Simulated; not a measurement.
# A decomposition energy, worked out: Zn2SeS

Computed with DFT PBE, scalar-relativistic, plane waves, PAW. Settings: cutoff 420 eV, Γ-centred meshes spaced at most about 0.3 Å⁻¹ (2π included), Gaussian smearing. No spin polarisation.

Energies over the elements count from the elements' standard structures at the same level, with no fitted energy shifts.

These are static total energies at zero pressure. No dispersion correction is applied, so the spacing and binding between layers, chains or molecules are poorly described (Zn2SeS Cm). The reference forms of S and Se are held partly by dispersion forces, which this level lacks.

A trial structure of Zn2SeS (reached from: KNO2 type (Cm); relaxed: space group Cm (No. 8), a = 12.091 Å, b = 6.576 Å, c = 3.919 Å, β = 94.3°) has a formation energy of -0.366 eV/atom. At its composition the lowest mixture among the elements and 6 reference phases computed alike (others may be missing) consists of these:

| phase | source | ΔE_f (eV/atom) |
| --- | --- | --- |
| ZnS (F-43m) | COD | -0.822 |
| ZnSe (F-43m) | Materials Project | -0.713 |

Q: Write the balanced decomposition and find its energy per atom, per formula unit and per mole of formula units.

A: Balancing Zn, Se and S gives Zn2SeS → ZnS + ZnSe. The left side holds 4 atoms, and the products take 2/4 (ZnS) and 2/4 (ZnSe) of them. The mixture therefore lies at 2/4 × (-0.822) + 2/4 × (-0.713) = -0.768 eV/atom. The reaction energy is -0.768 − (-0.366) = -0.402 eV/atom. Times 4 atoms that is -1.608 eV per Zn2SeS, and times 96.485 it is -155 kJ per mole of Zn2SeS. Decomposition is downhill, so the trial structure is unstable against this mixture.
